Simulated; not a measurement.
Nb$_{3}$Au:
```xyz
8
Lattice="5.1754 0.0000 0.0000 0.0000 5.1754 0.0000 0.0000 0.0000 5.1754" Properties=species:S:1:pos:R:3 pbc="T T T"
Nb     2.5877     1.2938     0.0000
Nb     2.5877     3.8815     0.0000
Nb     1.2938     0.0000     2.5877
Nb     3.8815     0.0000     2.5877
Nb     0.0000     2.5877     1.2938
Nb     0.0000     2.5877     3.8815
Au     2.5877     2.5877     2.5877
Au     0.0000     0.0000     0.0000
```

Relaxed with PBEsol. Special points in fractions of this cell's reciprocal vectors: Γ (0.000, 0.000, 0.000); X (0.000, 0.500, 0.000); M (0.500, 0.500, 0.000); R (0.500, 0.500, 0.500).

**Question.** List the band energies nearest the Fermi level at these points for DFT-PBEsol with PAW potentials.

**Answer.** In eV from the Fermi level; about four levels below and three above (degenerate sets whole), none deeper than 8.9 eV; points with the same levels are listed once.

```csv
k,below,above
Γ,-1.74 -1.15 -1.15 -1.15,0.09 0.09 0.23 0.23 0.23
X,-0.47 -0.47 -0.30 -0.30,0.35 0.35 1.96 1.96
M,-1.09 -0.57 -0.07 -0.07,0.91 0.91 1.13
R,-1.14 -1.14 -1.14 -1.14 -1.14 -1.14,0.73 0.73 0.73 0.73 0.73 0.73
```

Space group Pm-3n (A15 (Cr3Si type)). The first step of the workflow began from a Materials Project structure, measured or hypothetical; the Crystallography Open Database files this formula in space group No. 223, but the cells were not matched. Its standing as an ambient phase is unchecked. The PBEsol relaxation kept the symmetry of its start; its stability against distortions is not shown here. The run is not spin-polarised. Scalar-relativistic: spin–orbit coupling is off unless named, which matters more the heavier the elements.

Potentials: the later of the program's two PAW sets.
